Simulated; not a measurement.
PbS (rock salt), conventional cell a = b = c = 6.009 Å, α = β = γ = 90.00°. The calculation uses the primitive cell of 2 atoms, to which meshes and values per cell refer.

Equation-of-state scan: isotropic scaling of the cell above, V₀ being its volume. Symmetry pins the atoms to their sites.

These are PBE (plane waves to 420 eV, PAW, scalar-relativistic) values and carry that method's errors. k mesh 10×10×10 (Γ-centred), Fermi-Dirac smearing 0.05 eV. E stands for the smeared free energy. Compression counts positive. PbS was relaxed with its symmetry unable to fall. Spin-orbit coupling is left out, though Pb is heavy. The PAW data are the program's earlier set. The relaxation of PbS began in Pnma and ended in this group. The zero of ΔE is the relaxed starting cell.

Q: Give the computed ΔE (meV/atom) and P (GPa) at V/V₀ = 0.920, 0.960, 0.980, 1.020, 1.080, 1.100.

A: 
```tsv
V/V₀	ΔE (meV/atom)	P (GPa)
0.920	33.1	5.26
0.960	7.7	2.35
0.980	1.8	1.11
1.020	1.7	-1.01
1.080	25.0	-3.44
1.100	37.7	-4.09
```

(A scan under strain: stresses follow from slopes of the energy per volume, elastic moduli from its curvatures.)
